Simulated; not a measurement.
Is this Y₂Hg stable against decomposition?

Level of theory: DFT PBE, scalar-relativistic, plane waves, PAW. All cells share a 420 eV cutoff and Γ-centred k meshes spaced at most about 0.3 Å⁻¹ (about 0.25 or finer for metals, 2π included). No spin polarisation.

Formation energies are uncorrected and refer to the elements' standard structures at the same level. The references include crystalline Hg.

All energies are static (0 K, no zero-point motion). Spin–orbit coupling, which can matter for Hg, is left out.

The competitors are the elements and 3 reference phases of this chemical system (from databases or known types: YHg, YHg2, YHg3), relaxed at the same level; other known phases may be missing.

The candidate was reached from: close-packed layers stacked ABC.

```cif
data_structure
_symmetry_space_group_name_H-M 'P-3m1'
_symmetry_Int_Tables_number 164
_cell_length_a 3.6784
_cell_length_b 3.6784
_cell_length_c 7.6475
_cell_angle_alpha 90.000
_cell_angle_beta 90.000
_cell_angle_gamma 120.000
_cell_volume 89.61
loop_
_atom_site_label
_atom_site_type_symbol
_atom_site_symmetry_multiplicity
_atom_site_Wyckoff_symbol
_atom_site_fract_x
_atom_site_fract_y
_atom_site_fract_z
_atom_site_occupancy
Y1 Y 2 d 0.33333 0.66667 0.30938 1
Hg1 Hg 1 a 0.00000 0.00000 0.00000 1
```

Question: Into what would it decompose?

Answer: Its formation energy is -0.231 eV/atom. The lowest competing mixture at this composition is this:

| phase | space group | source | share of atoms | ΔE_f (eV/atom) |
| --- | --- | --- | --- | --- |
| Y | - | element | 0.3333 | 0.000 |
| YHg | Pm-3m (No. 221) | COD | 0.6667 | -0.531 |

The mixture lies at -0.354 eV/atom, and the candidate lies 123 meV/atom above it. The candidate matches no cell in the subsets of the Crystallography Open Database and the Materials Project at hand. It is metastable at best. Whether it is a true minimum wasn't tested by phonons. It has the cadmium iodide type.
